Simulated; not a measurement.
Input:

Input:
```yaml
crystal:
  lattice:
    - [-2.19, 2.19, 6.85]
    - [2.19, -2.19, 6.85]
    - [2.19, 2.19, -6.85]
  atoms:
    - { symbol: Y, position: [0.0, 0.0, 0.0] }
    - { symbol: O, position: [0.5, 0.0, 0.5] }
    - { symbol: O, position: [0.0, 0.5, 0.5] }
    - { symbol: O, position: [0.165, 0.165, 0.0] }
    - { symbol: H, position: [0.835, 0.835, 0.0] }
    - { symbol: Ba, position: [0.355, 0.355, 0.0] }
    - { symbol: Ba, position: [0.645, 0.645, 0.0] }
kpoints:
  mp_grid: { grid: [8, 8, 8] }
basis: { xc_grid: 2 }
hamiltonian:
  xc: pbe
  pseudopotentials: { paw: { folder: ./paw }, kind: paw }
scf:
  occupations: { method: gaussian, width: 0.05 }
relax:
  f_tol: 0.02
  max_steps: 150
  cell: {}
output: { eigenvalues: true }
```

Output (shortened):

```
basis.fft_grid_basis auto: the FFT boxes are laid along the combinations [[1, 0, 1], [0, 1, 1], [0, 0, 1]] of the cell's own vectors, 4.380, 4.380 and 7.518 Å …
Pseudopotential: Y, paw, valence charge 11
Pseudopotential: O, paw, valence charge 6
Pseudopotential: H, paw, valence charge 1
Pseudopotential: Ba, paw, valence charge 10
Functional definition: PBE
Crystal: 7 atoms, lattice volume = 131.413 Å³
Basis set: ecut = 420 eV, 2567 PW (Γ), FFT grids on a1+a3, a2+a3, a3, exchange–correlation on 60×60×108 points (8 copies of the dense FFT grid, shifted against one another)
Bands: 32, of which v1, the nominal top of the filled ones, is band 25 counted from 1 (24 counted from 0)
Symmetry: 8 space group operations
Space group: I4mm (ITA 107), of the structure as read, at distance tolerance 5.1e-5 Å
k-points: 59 of 512 (time reversal used)
SCF 1 converged in 9 iterations: F = -17475.770251 eV  dr2 = 1.33e-8
relax step   1: F+E_penalty+E_count = -17475.77025103 eV  Δ(F+E_penalty+E_count) = +0.000e0 eV  max|allowed force component| = 1.742e0 eV/Å  Δτ_max = 0.0000 Å  P = +0.511 GPa  Ω = 131.413 Å³  (9 SCF iters, dr2 threshold 1.00e-7 eV, accepted)
Crystal: 7 atoms, lattice volume = 131.662 Å³
Basis set: ecut = 420 eV, 2623 PW (Γ), FFT grids on a1+a3, a2+a3, a3, exchange–correlation on 60×60×108 points (8 copies of the dense FFT grid, shifted against one another)
SCF 2 converged in 8 iterations: F = -17476.132228 eV  dr2 = 5.66e-8
relax step   2: F+E_penalty+E_count = -17476.13222793 eV  Δ(F+E_penalty+E_count) = -3.620e-1 eV  max|allowed force component| = 6.056e-1 eV/Å  Δτ_max = 0.1950 Å  P = +0.640 GPa  Ω = 131.662 Å³  energy of the carried Pulay correction = -2.807e-4 eV  (8 SCF …
Crystal: 7 atoms, lattice volume = 132.120 Å³
SCF 3 converged in 6 iterations: F = -17476.164282 eV  dr2 = 3.46e-7
relax step   3: F+E_penalty+E_count = -17476.16428219 eV  Δ(F+E_penalty+E_count) = -3.205e-2 eV  max|allowed force component| = 3.810e-1 eV/Å  Δτ_max = 0.0371 Å  P = +0.260 GPa  Ω = 132.120 Å³  energy of the carried Pulay correction = -7.945e-4 eV  (6 SCF …
Crystal: 7 atoms, lattice volume = 132.477 Å³
SCF 4 converged in 6 iterations: F = -17476.180925 eV  dr2 = 4.54e-7
relax step   4: F+E_penalty+E_count = -17476.18092451 eV  Δ(F+E_penalty+E_count) = -1.664e-2 eV  max|allowed force component| = 1.307e-1 eV/Å  Δτ_max = 0.0364 Å  P = -0.053 GPa  Ω = 132.477 Å³  energy of the carried Pulay correction = -1.195e-3 eV  (6 SCF …
Crystal: 7 atoms, lattice volume = 132.536 Å³
SCF 5 converged in 6 iterations: F = -17476.183419 eV  dr2 = 1.38e-7
relax step   5: F+E_penalty+E_count = -17476.18341923 eV  Δ(F+E_penalty+E_count) = -2.495e-3 eV  max|allowed force component| = 7.260e-2 eV/Å  Δτ_max = 0.0227 Å  P = -0.067 GPa  Ω = 132.536 Å³  energy of the carried Pulay correction = -1.261e-3 eV  (6 SCF …
Crystal: 7 atoms, lattice volume = 132.337 Å³
SCF 6 converged in 5 iterations: F = -17476.184177 eV  dr2 = 2.43e-7
relax step   6: F+E_penalty+E_count = -17476.18417684 eV  Δ(F+E_penalty+E_count) = -7.576e-4 eV  max|allowed force component| = 2.297e-2 eV/Å  Δτ_max = 0.0062 Å  P = +0.025 GPa  Ω = 132.337 Å³  energy of the carried Pulay correction = -1.037e-3 eV  (5 SCF …
Crystal: 7 atoms, lattice volume = 132.385 Å³
SCF 7 converged in 5 iterations: F = -17476.184278 eV  dr2 = 2.12e-8
relax step   7: F+E_penalty+E_count = -17476.18427805 eV  Δ(F+E_penalty+E_count) = -1.012e-4 eV  max|allowed force component| = 9.881e-3 eV/Å  Δτ_max = 0.0031 Å  P = +0.004 GPa  Ω = 132.385 Å³  energy of the carried Pulay correction = -1.091e-3 eV  (5 SCF …
Crystal: 7 atoms, lattice volume = 132.385 Å³
Basis set: ecut = 420 eV, 2623 PW (Γ), FFT grids on a1+a3, a2+a3, a3, exchange–correlation on 60×60×100 points (8 copies of the dense FFT grid, shifted against one another)
SCF 8 converged in 7 iterations: F = -17476.185592 eV  dr2 = 1.31e-11
relax step   8: F+E_penalty+E_count = -17476.18559208 eV  Δ(F+E_penalty+E_count) = -1.314e-3 eV  max|allowed force component| = 9.779e-3 eV/Å  Δτ_max = 0.0000 Å  P = +0.028 GPa  Ω = 132.385 Å³  stress off target by 4.06e-2 GPa  SCF on the basis re-selected at …
SCF converged after 7 iterations
Free energy (F): -17476.185592 eV
Harris-Foulkes:  -17476.185592 eV  (|F-HF|=2.18e-11)
Internal energy: -17476.185592 eV  (E = F + TS)
E sigma→0 (E₀):  -17476.185592 eV
Fermi energy:    8.977933 eV
--- Per-component energies (eV) ---
  E_band       = -182.824802
  E_kinetic    = 1157.029493
  E_local      = -2824.060994  (includes V_loc(G=0)·N_el)
  E_nonlocal   = 369.124932
  E_hartree    = 1059.542738
  E_xc         = -803.761987
  E_vxc        = -753.822655  (∫ρ·V_xc dr)
  E_paw        = -13693.246902  (= ΣΔE_a)
  E_vpaw       = -250.182555  (= ΣTr[D̂ρ^β])
  E_aug_tail   = 0.001371  (compensation charges beyond the density's cutoff)
  E_ewald      = -2740.814243
  E_smearing   =  0.000000  (= −TS)
  E_closure    = 0.000000  (closes the sum)
  Σ components = -17476.185592   (vs F -17476.185592, Δ=0.00e0)
--- Forces (eV/Å), atoms counted from 1 ---
  atom   1  Y      0.00000000     0.00000000     0.00977924
  atom   2  O      0.00000000     0.00000000     0.00133719
  atom   3  O      0.00000000     0.00000000     0.00133719
  atom   4  O      0.00000000     0.00000000    -0.00478380
  atom   5  H      0.00000000     0.00000000    -0.00291276
  atom   6  Ba     0.00000000     0.00000000     0.00123423
  atom   7  Ba     0.00000000     0.00000000    -0.00598935
  max |Σ_I F_I| component: 1.94e-6 eV/Å
--- Stress (GPa, compression-positive) ---
        0.021004       0.000000       0.000000
        0.000000       0.021004       0.000000
        0.000000       0.000000       0.040566
  P = ⅓ Tr σ = 0.0275 GPa (0.275 kbar)
--- Band table (eV; the first three rows and the last of 59) ---
  k-point 0: bands = ["-32.0008", "-18.8072", "-18.2471", "-12.4172", "-12.2445", "-12.2445", "-8.6211", "-8.3488", "-7.5563", "-3.9510", "-3.9109", "-3.9109", "-3.4524", "-3.4524", "-3.0869", "5.1830", "5.8040", "5.8565", "5.8565", "6.1862", "6.6582", …
  k-point 1: bands = ["-31.9994", "-18.8014", "-18.2415", "-12.4301", "-12.3442", "-12.3246", "-8.4346", "-8.1908", "-7.5742", "-4.0322", "-3.9411", "-3.8796", "-3.4630", "-3.4287", "-3.1013", "5.2486", "5.6757", "5.7234", "5.9484", "5.9729", "6.4364", …
  k-point 2: bands = ["-31.9962", "-18.7866", "-18.2275", "-12.5638", "-12.5602", "-12.3952", "-7.9925", "-7.8311", "-7.5904", "-4.1553", "-4.0257", "-3.8900", "-3.4693", "-3.4207", "-3.1471", "5.1369", "5.4086", "5.5271", "5.6050", "6.0646", "6.0672", …
  k-point 58: bands = ["-32.0008", "-18.8028", "-18.2534", "-12.4080", "-12.2445", "-12.2445", "-8.6452", "-8.3488", "-7.5371", "-3.9306", "-3.9306", "-3.9192", "-3.4266", "-3.4266", "-3.1305", "4.8592", "5.7424", "5.7424", "5.8381", "6.4050", "6.7390", …
--- Relaxed structure (7 steps of the walk, 7 accepted, 1 SCFs on fresh bases) ---
  F+E_penalty+E_count = -17476.18559208 eV   max|allowed force component| = 9.779e-3 eV/Å   (the final SCF, on the basis selected at the relaxed cell)
  cell:  # Å, volume = 132.3847 Å³
    - [-2.206828759681304, 2.206828759681304, 6.795797384731334]
    - [2.206828759681304, -2.206828759681304, 6.795797384731334]
    - [2.206828759681304, 2.206828759681304, -6.795797384731334]
  atoms:
    - { symbol: Y, position: [0.011577493459743755, 0.011577493459743762, 7.003478204973505e-18] }
    - { symbol: O, position: [0.49220051967447565, -0.007799480325524288, 0.49999999999999994] }
    - { symbol: O, position: [-0.007799480325524284, 0.49220051967447565, 0.49999999999999994] }
    - { symbol: O, position: [0.17255279184513694, 0.17255279184513694, 4.1091761846339324e-18] }
    - { symbol: H, position: [0.8308069403964965, 0.8308069403964965, -4.862693433990256e-18] }
    - { symbol: Ba, position: [0.3634481506104593, 0.3634481506104593, 4.121478641431117e-18] }
    - { symbol: Ba, position: [0.6372135843392116, 0.6372135843392116, -6.507073274120447e-18] }
```

Cost: roughly 5 core-minutes on shared cores.

The start of the workflow was typed in or built on a structure type; neither database checked (COD, Materials Project) lists it. Whether it is the stable phase at ambient conditions was not checked. The cell was relaxed with PBE under the symmetry of its start; its stability against distortions is not shown here. No spin polarisation was allowed. Scalar-relativistic: spin–orbit coupling is off unless named, which matters more the heavier the elements.

Potentials: the earlier of the program's two PAW sets.

The program is a plane-wave DFT code.
